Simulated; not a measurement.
SnS:
Space group Cmcm (No. 63); a = 4.039 Å, b = 11.311 Å, c = 4.039 Å, α = 90.00°, β = 90.00°, γ = 90.00°

| atom | site | symmetry | x | y | z |
|---|---|---|---|---|---|
| Sn | 4c | m2m | 0.0000 | 0.1235 | 0.2500 |
| S | 4c | m2m | 0.0000 | 0.3523 | 0.2500 |
(The calculation used a cell of 4 atoms; values per cell refer to that cell.)

Relaxed at zero pressure with plane-wave PAW PBEsol.

### Question
The volume is lowered by 6 % and shape and atoms relax at that volume. What pressure results, and how do the axes share the change?

### Answer
3.2 GPa; a -1.6 %, b -3.0 %, c -1.5 %; the energy rises by 13 meV/atom.

### Question
Give the new structure.

### Answer

Space group Cmcm (No. 63); a = 3.9740 Å, b = 10.9671 Å, c = 3.9801 Å, α = β = γ = 90.00°

```json
[
 {"atom": "Sn", "site": "4c", "symmetry": "m2m", "x": "0.0000", "y": "0.1201", "z": "0.2500"},
 {"atom": "S", "site": "4c", "symmetry": "m2m", "x": "0.0000", "y": "0.3554", "z": "0.2500"}
]
```

The phase is kept; no other phase was compared at this pressure.

The workflow started from an entry of the Crystallography Open Database (COD, 905 K), which files this formula under 3 space groups. It is not the phase usual at ambient conditions (space group No. 62). The cell was relaxed with PBEsol under the symmetry of its start; whether a distortion lowers the energy is not shown. Scalar-relativistic: spin–orbit coupling is off unless named, which matters more the heavier the elements.

Potentials: the later of the program's two PAW sets.
